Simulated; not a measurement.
**Property card for BaCd₂P₂**

BaCd2P2:
```xyz
5
Lattice="4.4231 0.0000 0.0000 -2.2116 3.8305 0.0000 0.0000 0.0000 7.5996" Properties=species:S:1:pos:R:3 pbc="T T T"
Ba     0.0000     0.0000     0.0000
Cd     2.2116     1.2768     2.8066
Cd     0.0000     2.5537     4.7930
P      2.2116     1.2768     5.5663
P      0.0000     2.5537     2.0334
```

Space group P-3m1 (No. 164); conventional cell a = 4.4231 Å, b = 4.4231 Å, c = 7.5996 Å, α = 90.00°, β = 90.00°, γ = 120.00°.

Method: the unnamed program at the r²SCAN level (PAW). Geometry: relaxed at this level of theory. Other levels are named where they apply.

**Cell and energy**

- Volume per atom = 25.75 Å³
- Density = 5.47 g/cm³
- Formation energy from the elements (no fitted shifts) = -0.76 eV/atom

**Electronic structure**

Band gap: 1.12 eV (indirect)
Valence-band maximum: at Γ
Conduction-band minimum: at A
Smallest direct gap on the standard path: 1.22 eV
Electron effective mass: 0.12, 0.12, 2.8 mₑ (principal values)
Electron effective mass with spin–orbit coupling: 0.12, 0.12, 2.8 mₑ (principal values)
Hole effective mass, band 1 of 2 at the edge: 0.53 along x, 0.65 along z (mₑ)
Hole effective mass, band 2 of 2 at the edge: 0.093 along x, 0.65 along z (mₑ)
Hole effective mass with spin–orbit coupling: 0.16, 0.16, 0.65 mₑ (principal values)
HSE06 gap on the r²SCAN cell: 1.49 eV
Gap with spin–orbit coupling: 1.10 eV

**Mechanics**

* **Bulk modulus (Birch–Murnaghan fit)**: 56.0 GPa
* **Pressure derivative B′**: 4.4

**Charges**

Bader charges: Ba +1.36, Cd +0.56, P -1.24 e

The workflow started from a Materials Project entry (that database holds measured and hypothetical structures alike); the Crystallography Open Database copy checked does not list it. Whether it is the stable phase at ambient conditions was not checked. The r²SCAN relaxation kept the symmetry of its start; its stability against distortions is not shown here. The references are the lowest solids computed at this level, not always the standard phases. Spin–orbit coupling is left out wherever it is not named.

Potentials: the later of the program's two PAW sets.
